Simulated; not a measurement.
An input:

Input:
```yaml
crystal:
  lattice:
    - [0.0, 3.2047201853, 3.2047201853]
    - [3.2047201853, 0.0, 3.2047201853]
    - [3.2047201853, 3.2047201853, 0.0]
  atoms:
    - { symbol: Sn, position: [0.0, 0.0, 0.0] }
    - { symbol: Te, position: [0.5, 0.5, 0.5] }
kpoints:
  mp_grid: { grid: [8, 8, 8] }
  band_path:
    path:
      - [[0.0, 0.0, 0.0], [0.5, 0.0, 0.5], [0.625, 0.25, 0.625]]  # Γ-X-U
      - [[0.375, 0.375, 0.75], [0.0, 0.0, 0.0], [0.5, 0.5, 0.5], [0.5, 0.25, 0.75], [0.5, 0.0, 0.5]]  # K-Γ-L-W-X
      - [VBM, CBM]
    npoints: 18
basis: { xc_grid: 2 }
hamiltonian:
  xc: pbe
  pseudopotentials: { kind: paw }
scf:
  n_extra_bands: 8
  convergence: { dr2_threshold: 0.0000000001 }
  occupations: { method: fixed }
checkpoint: { write: static.run }
output:
  forces: true
  stress: true
  eigenvalues: true
  cutoff_correction: 700 eV
  dos:
    e_range: [-15.0, 12.0]
    de: 0.05
    nscf_kmesh: { grid: [11, 11, 11] }
    projected: { site_lists: { cell: [Sn, Te] } }
```

Question: How many symmetry operations and irreducible k-points will the run report?

Answer: 48 operations, 29 of 512 k-points.

Question: With a cutoff of 420 eV, how many plane waves at Γ?

Answer: 1243.

It took roughly 17 core-seconds on shared server cores.

Space group Fm-3m (rock salt). Symmetry was held in the PBE relaxation. Scalar-relativistic: spin–orbit coupling is off unless named, which matters more the heavier the elements.

Potentials: the later of the program's two PAW sets.

The program is a plane-wave DFT code.
